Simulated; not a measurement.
YN (rock salt), relaxed with HSE06 (plane waves, PAW): a = b = c = 4.8820 Å, α = β = γ = 90.00°.

| Property | Value |
|---|---|
| gap (eV) | 1.08 |
| B₀ by P(V) fit (GPa) | 172 |

### Question
The same phase is relaxed and computed with PBE in the same code. What are the cell and these values now?

### Answer
a = b = c = 4.9060 Å, α = β = γ = 90.00°.

gap (eV): 0.21
B₀ by P(V) fit (GPa): 159

All cells were relaxed under the symmetry of their starts (and spin orders); stability against distortions was not tested throughout. Rows with no word on spin ran without spin polarisation. Scalar-relativistic: spin–orbit coupling is off unless named, which matters more the heavier the elements.

Potentials: the later of the program's two PAW sets.

The program is a plane-wave DFT code.
